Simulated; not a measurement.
Input:

GePt:
```cif
data_GePt
_chemical_formula_sum 'Pt1 Ge1'
_space_group_name_H-M_alt 'Pm-3m'
_space_group_IT_number 221
_space_group_name_Hall '-P 4 2 3'
_cell_length_a 3.14250
_cell_length_b 3.14250
_cell_length_c 3.14250
_cell_angle_alpha 90.000
_cell_angle_beta 90.000
_cell_angle_gamma 90.000
loop_
_atom_site_label
_atom_site_type_symbol
_atom_site_symmetry_multiplicity
_atom_site_Wyckoff_symbol
_atom_site_fract_x
_atom_site_fract_y
_atom_site_fract_z
_atom_site_occupancy
Pt1 Pt 1 a 0.00000 0.00000 0.00000 1
Ge1 Ge 1 b 0.50000 0.50000 0.50000 1
```

This is the PBEsol-relaxed structure.

Problem. All from plane-wave PAW PBEsol, unless another level is named. Give the electronic character.

Solution. metallic (no gap).

Problem. What about the formation energy from the elements (no fitted shifts)?

Solution. -0.16 eV/atom.

Problem. Next, the density of states at the Fermi level?

Solution. 0.45 states/eV per atom (mean over ±0.08 eV).

Problem. What about the gap with spin–orbit coupling?

Solution. none (metallic).

The cell is a constructed one: a structure type filled with these elements; neither database checked (COD, Materials Project) lists it. COD files the formula under space group No. 62, so this cell is another polymorph or a model. Whether it is the stable phase at ambient conditions was not checked. The PBEsol relaxation kept the symmetry of its start; of distortions, only those at the zone centre were tested. No spin polarisation was allowed. The references are the lowest solids computed at this level, not always the standard phases. Spin–orbit coupling is left out wherever it is not named.

Potentials: the earlier of the program's two PAW sets. The files were generated under PBE; for other functionals the program regenerates the frozen cores, and for LDA and PBEsol the local potential too.
